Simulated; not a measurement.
MgO in space group P6_3/mmc (No. 194; Mg on 2c, O on 2d), DFT-PBEsol with PAW potentials, all energies at zero smearing, with the estimated change up to a 700 eV cutoff added, with one set of potentials and settings (totals compare only within such a set). Cell of 4 atoms (2 Mg, 2 O): -4951.494 eV.

```
element                            reference phase  E (eV/atom)
-------  -----------------------------------------  -----------
Mg                   P6_3/mmc, 2 atoms in the cell   -1912.0525
O        C2/m, 4 atoms in the cell, spin-polarised    -558.3609
```

Formation energy per atom, worked out: (-4951.494 − 2×(-1912.0525) − 2×(-558.3609))/4 = -2.667 eV/atom (-257 kJ per mol of atoms), at 0 K, without zero-point energy or fitted corrections.

The workflow started from a Materials Project entry (that database holds measured and hypothetical structures alike); the Crystallography Open Database copy checked does not list it. It is not the phase usual at ambient conditions (space group No. 225). The cell was relaxed with PBEsol under the symmetry of its start; phonons on a q-mesh show no instability. The references are the lowest solids computed at this level, not always the standard phases (solids in place of the gases).

Potentials: the earlier of the program's two PAW sets. The files were generated under PBE; for other functionals the program regenerates the frozen cores, and for LDA and PBEsol the local potential too.
